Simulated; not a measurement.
NiSe:
```xyz
6
Lattice="5.0100 2.8925 1.1134 -5.0100 2.8925 1.1134 0.0000 -5.7851 1.1134" Properties=species:S:1:pos:R:3 pbc="T T T"
Ni    -1.2845    -0.7416     3.0318
Ni     1.2845    -0.7416     3.0318
Ni     0.0000     1.4832     3.0318
Se     1.6991     0.9810     1.2972
Se    -1.6991     0.9810     1.2972
Se     0.0000    -1.9620     1.2972
```

Relaxed with PBE. Special points in fractions of this cell's reciprocal vectors: Γ (0.000, 0.000, 0.000); L (0.500, 0.000, 0.000); T (0.500, -0.500, 0.500); P0 (0.191, -0.809, 0.191); P2 (0.191, 0.191, 0.191); F (0.500, -0.500, 0.000).

Question: List the band energies nearest the Fermi level at these points for PBE in a plane-wave PAW code.

Answer: In eV from the Fermi level; about four levels below and three above (degenerate sets whole), none deeper than 8.9 eV; points with the same levels are listed once.

```tsv
k	below	above
Γ	-1.39 -1.39 -0.74 -0.16	0.85 0.85 1.02 1.02
L	-1.36 -1.31 -1.03 -0.96	0.35 0.60 0.91
T	-1.44 -1.44 -1.22 -0.73 -0.73	0.27 0.27 1.54
P0	-1.38 -1.08 -0.69 -0.69	0.22 0.22 0.67
F	-1.40 -0.93 -0.83 -0.12	0.81 1.14 1.52
```

Space group R3m. The workflow started from a Materials Project entry (that database holds measured and hypothetical structures alike); the Crystallography Open Database copy checked does not list it. COD files the formula under space group No. 194, so this cell is another polymorph or a model. Whether it is the stable phase at ambient conditions was not checked. The cell was relaxed with PBE under the symmetry of its start; its stability against distortions is not shown here. No spin polarisation was allowed. Scalar-relativistic: spin–orbit coupling is off unless named, which matters more the heavier the elements.

Potentials: the earlier of the program's two PAW sets.
